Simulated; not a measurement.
Starting cell, Mg2Ge (anti-fluorite):

```
Mg2Ge
1.0
    0.00000     3.21062     3.21062
    3.21062     0.00000     3.21062
    3.21062     3.21062     0.00000
Ge Mg
1 2
Direct
  0.00000   0.00000   0.00000
  0.25000   0.25000   0.25000
  0.75000   0.75000   0.75000
```

In this cell atom 3 (Mg, nearest neighbour Ge at 2.780 Å; its periodic images, 4.5 Å or more away, move with it) is moved by s along Cartesian x, unit vector (1.000, 0.000, 0.000); all other atoms and the cell stay fixed.

The numbers are results of PBE (plane waves to 420 eV, PAW, scalar-relativistic), not measurements. k mesh 7×7×7 (Γ-centred), Fermi-Dirac smearing 0.05 eV. As the smearing reaches across the gap at some points, energies and forces of such displacements shift with the k mesh and the smearing. F∥ is the force on the atom along that direction. Mg2Ge was relaxed with its symmetry unable to fall.

```csv
s (Å),F∥ (eV/Å)
-0.560,2.416
-0.448,1.855
-0.336,1.350
-0.224,0.884
-0.112,0.438
0.000,0.000
0.112,-0.438
0.224,-0.884
0.336,-1.350
0.448,-1.855
0.560,-2.416
```

Task: What is the force constant k = d²E/ds² of this move at s = 0?

Result: 3.90 eV/Å². The forces along the line at the two nearest points give (0.438 − (-0.438)) / (2·0.112) = 3.91 eV/Å²; the next pair corrects for the finite step.

(For displaced atoms, the force is minus the slope of the energy, and its curvature is a force constant, which sets phonon frequencies.)
